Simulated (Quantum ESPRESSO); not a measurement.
# How field gradients follow strain in Hf (P6/mmm)

```xyz
3
Lattice="4.9623 0.0000 0.0000 -2.4812 4.2975 0.0000 0.0000 0.0000 3.0862" Properties=species:S:1:pos:R:3 pbc="T T T"
Hf     2.4812     1.4325     1.5431
Hf     0.0000     2.8650     1.5431
Hf     0.0000     0.0000     0.0000
```
The geometry is a computed Materials Project entry, not a measured one. It is Hf in P6/mmm; whether this form has been observed was not checked. Stability against distortions was not tested. The run has no spin polarisation.

Isotropic strain: all lattice vectors are scaled together, so the volume changes by about three times as much; fractional positions kept.

Method: field gradients by a PBE PAW density (pw.x of a modified build of Quantum ESPRESSO, JTH datasets) with the all-electron reconstruction of Petrilli and co-workers, 20 Ha, k-mesh 9×9×13 through Γ. Values are those of the named site's first atom. Cores are frozen. Hf had no test against all-electron runs. Spin–orbit coupling is left out, a limit on Hf. This crystal comes out metallic or nearly gapless here; its field gradients are sensitive to mesh and smearing.

Unchanged cell: Vzz Hf1 (a.u.) = -0.884, Vzz Hf2 (a.u.) = -0.697.

How do these values move along the path (lattice scale factor: 0.98, 0.99, 1.01, 1.02)?


| lattice scale factor | Vzz Hf1 (a.u.) | Vzz Hf2 (a.u.) |
|---|---|---|
| 0.98 | -1.182 | -0.665 |
| 0.99 | -1.030 | -0.680 |
| 1 | -0.884 | -0.697 |
| 1.01 | -0.745 | -0.715 |
| 1.02 | -0.616 | -0.736 |
